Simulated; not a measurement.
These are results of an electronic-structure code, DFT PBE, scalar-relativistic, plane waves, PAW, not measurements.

All energies are static (0 K, no zero-point motion). The comparison covers the computed candidates alone. The k mesh leaves about 4 meV/atom of noise in metals. No run is spin-polarised.

4 distinct structures were compared, and only named types are asked about.

(1) Which is lower for MgPd, the CoSn (Mg on Co sites) or the CuAu (L1_0) structure, and by how much?

(2) Which is lower for MgPd, the CoSn (Mg on Co sites) or the caesium chloride structure, and by how much?

Results:

(1) The CuAu (L1_0) structure, by 600 meV/atom. It takes 16.2 Å³/atom against 19.8.

(2) The caesium chloride structure, by 600 meV/atom. It takes 16.2 Å³/atom against 19.8.

Cost: 8 of the runs behind this (PBE cell relaxation) needed 4.3 s to 3.3 min of wall time each (median 23 s), on 1 to 2 threads of various Arm Neoverse and Intel Xeon processors (where recorded). Some shared hosts; development build.
